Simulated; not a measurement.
Data:

InSe:
```
CELL_PARAMETERS angstrom
      4.02706     0.00000     0.00000
     -2.01353     3.48754     0.00000
      0.00000     0.00000    17.05947
ATOMIC_POSITIONS crystal
  In 0.33333 0.66667 0.16824
  In 0.66667 0.33333 0.66824
  In 0.66667 0.33333 0.83176
  In 0.33333 0.66667 0.33176
  Se 0.33333 0.66667 0.59426
  Se 0.66667 0.33333 0.09426
  Se 0.66667 0.33333 0.40574
  Se 0.33333 0.66667 0.90574
```

This is the r²SCAN+D4-relaxed structure.

All from the unnamed program at the r²SCAN+D4 level (PAW), unless another level is named. Estimate the Bader charges.

In +0.77, Se -0.77 e.

Space group P6_3/mmc. Symmetry was held in the r²SCAN+D4 relaxation.

Potentials: the later of the program's two PAW sets.
